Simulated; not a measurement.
The calculation used an electronic-structure code, DFT PBE, scalar-relativistic, plane waves, PAW. All cells share a 420 eV cutoff and Γ-centred k meshes spaced at most about 0.3 Å⁻¹ (about 0.25 or finer for metals, 2π included). Spin is collinear in cells that carry moments; the others ran without spin or lost their moments.

These are static total energies at zero pressure.

**Question.** Which of these relaxed structures of CsO is the lowest in energy?
A.
(parallel moments up to 1.0 μB)
Space group Fd-3m:1 (No. 227). a = 7.695 Å, b = 7.695 Å, c = 7.695 Å, α = 90.00°, β = 90.00°, γ = 90.00°
```tsv
atom	site	symmetry	x	y	z
Cs	8b	-43m	0.0000	0.0000	0.5000
O	8a	-43m	0.5000	0.0000	0.5000
```

B.
(no moments)
Space group P-1 (No. 2). a = 4.319 Å, b = 5.069 Å, c = 6.268 Å, α = 75.47°, β = 70.32°, γ = 64.95°
```csv
atom,site,symmetry,x,y,z
Cs,2i,1,0.2353,0.2572,0.2671
O,2i,1,0.5293,0.3609,0.5818
```

C.
(parallel moments up to 0.9 μB)
Space group P6_3mc (No. 186). a = 4.917 Å, b = 4.917 Å, c = 7.415 Å, α = 90.00°, β = 90.00°, γ = 120.00°
```json
{"atom": "Cs", "site": "2b", "symmetry": "3m.", "x": "0.3333", "y": "0.6667", "z": "0.3686"}
{"atom": "O", "site": "2b", "symmetry": "3m.", "x": "0.3333", "y": "0.6667", "z": "0.0045"}
```

**Answer.** B. The next of these, C, lies 0.47 eV/atom higher. Forms: B P-1; C wurtzite type, P6_3mc; A Fd-3m. Counting O atoms around Cs (those within 1.25 times the shortest such distance or 1.15 times the sum of covalent radii; a plus sign parts nearer from farther groups): B has Cs 5; C has Cs 1+3; A has Cs 4+6. B holds O–O pairs (shortest 1.50 Å, as in peroxide) (bonds between like non-metal atoms; other contacts aren't counted). All come from invented guesses.

The magnetic state reached may not be the lowest. Cells relaxed within their symmetry can be saddle points. Some structure types and database cells were kept out of the candidates from the start, so a known form may be missing.
